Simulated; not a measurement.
OsO2 (rutile, P4_2/mnm) is relaxed with PBE in a plane-wave PAW code. What lattice parameters of the conventional cell result?

a = 4.508 Å, c = 3.206 Å.

Give the free coordinates with the occupied sites.

In one choice of origin and axes:

```csv
atom,site,symmetry,x,y,z
Os,2a,m.mm,0.0000,0.0000,0.0000
O,4f,m.2m,0.3082,0.3082,0.0000
```

Is it a metal or does it have a gap at this level?

No gap at this level.

The workflow started from a Materials Project entry (that database holds measured and hypothetical structures alike); the Crystallography Open Database files this formula in space group No. 136, but the cells were not matched. Its standing as an ambient phase is unchecked. Symmetry was held in the PBE relaxation; whether a distortion lowers the energy is not shown. No spin polarisation was allowed. Spin–orbit coupling is left out wherever it is not named.

Potentials: the later of the program's two PAW sets.
